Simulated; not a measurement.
Is this CdRe3C stable against decomposition?

Computed with an electronic-structure code, DFT PBE, scalar-relativistic, plane waves, PAW. All cells share a 420 eV cutoff and Γ-centred k meshes spaced at most about 0.3 Å⁻¹ (about 0.25 or finer for metals, 2π included). No spin polarisation.

Energies over the elements count from the elements' standard structures at the same level, with no fitted energy shifts.

All energies are static (0 K, no zero-point motion). These runs have no spin–orbit coupling, which can matter for Re. The reference form of C is held partly by dispersion forces, which this level lacks.

The competitors are the elements and 3 reference phases of this chemical system (from databases or known types: CdC2, Re2C, ReC), relaxed at the same level; other known phases may be missing.

The candidate was reached from: Sc3SnB type (Pm-3m).

```yaml
crystal:
  lattice:
    - [4.13761, 0.00000, 0.00000]
    - [0.00000, 4.13761, 0.00000]
    - [0.00000, 0.00000, 4.13761]
  atoms:
    - { symbol: Cd, position: [0.00000, 0.00000, 0.00000] }
    - { symbol: Re, position: [0.50000, 0.00000, 0.50000] }
    - { symbol: Re, position: [0.00000, 0.50000, 0.50000] }
    - { symbol: Re, position: [0.50000, 0.50000, 0.00000] }
    - { symbol: C, position: [0.50000, 0.50000, 0.50000] }
```

The lowest competing mixture at this composition:

```csv
phase,space group,source,share of atoms,ΔE_f (eV/atom)
Cd,-,element,0.2000,-0.0026
Re,-,element,0.2000,-0.0017
Re2C,P6_3/mmc (No. 194),Materials Project,0.6000,-0.053
```

The lowest database cells of Cd (-0.0026) and Re (-0.0017) lie slightly below the reference, hence the non-zero entries.

Q: What are the hull's energy here, the candidate's formation energy and its margin?

A: The hull lies at -0.033 eV/atom, the weighted sum of the last column. The candidate has 0.553 eV/atom, which is 0.59 eV/atom above it. The candidate matches no cell in the subsets of the Crystallography Open Database and the Materials Project at hand. A phase this far over the hull is unlikely to be made. It has the antiperovskite type.
